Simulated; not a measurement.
The relaxed structure here is a generated cell of Pb: the first start was made by a random draw of sites in a space group, and the end was not matched to a known phase here, so it may be hypothetical. Known forms of Pb include space group No. 225.

One stationary structure of Pb. Level of theory: PBE (plane waves to 420 eV, PAW, scalar-relativistic).

```
CELL_PARAMETERS angstrom
      3.42122     0.00000     0.00000
     -1.71061     2.96286     0.00000
      0.00000     0.00000     3.27355
ATOMIC_POSITIONS crystal
  Pb 0.00000 0.00000 0.50000
```

Problem. Determine the symmetry and give the standard cell with its independent sites.

Solution. Space group P6/mmm (No. 191); a = 3.4212 Å, b = 3.4212 Å, c = 3.2735 Å, α = 90.00°, β = 90.00°, γ = 120.00°

| atom | site | symmetry | x | y | z |
|---|---|---|---|---|---|
| Pb | 1b | 6/mmm | 0.0000 | 0.0000 | 0.5000 |

This is the AFLOW prototype A_hP1_191_a (A_f, as in Sn).

Problem. Give the shortest distances between elements (the closest pairs, up to four, under 3.6 Å).

Solution. Pb–Pb 3.27 Å.

```yaml
volume_per_atom: 33.18 Å³
density: 10.37 g/cm³
band_gap: zero (metallic)
Density of states at the Fermi level: about 0.52 states/eV/atom (0.05 eV Fermi–Dirac broadening, 16×16×14 k-mesh)
```

No spin polarisation in the result.

The run could not lose the symmetry of its start: the end is stationary, and may be a saddle point rather than a minimum.
